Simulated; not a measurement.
# RaGa in the CsCl-type structure

The computed numbers are results of PBEsol, scalar-relativistic (no spin polarisation) in a plane-wave PAW code at 600 eV, 8×8×8 k-mesh, Gaussian smearing of 0.05 eV; PAW files: the program's generated set soft_2.

```yaml
crystal:
  lattice:
    - [4.09818, 0.00000, 0.00000]
    - [0.00000, 4.09818, 0.00000]
    - [0.00000, 0.00000, 4.09818]
  atoms:
    - { symbol: Ra, position: [0.00000, 0.00000, 0.00000] }
    - { symbol: Ga, position: [0.50000, 0.50000, 0.50000] }
```

The structure was built from a prototype; whether the compound forms in it isn't claimed.

The cell is relaxed to zero pressure at this level.

```json
{
 "Space group": "Pm-3m (No. 221)",
 "Volume": "34.41 Å³/atom",
 "Band gap": "zero (metallic)",
 "Density of states at the Fermi level": "0.81 states/(eV·atom)",
 "Formation energy from the elements (0 K, uncorrected)": "-0.19 eV/atom",
 "Bulk modulus (Birch–Murnaghan)": "26 GPa"
}
```

With 33 valence electrons in the calculation's cell and no magnetic order, the bands, two electrons each, can't all be full or empty: band theory demands a metal.

For elements this heavy, spin–orbit coupling would shift levels and gaps; it isn't included here.

Time and hardware: 5 of the runs behind this (PBEsol single point; inputs of 2 atoms) took 1.9 to 6.7 s of wall time each (median 2 s), on 4 threads (processor not recorded). The program was a development build.
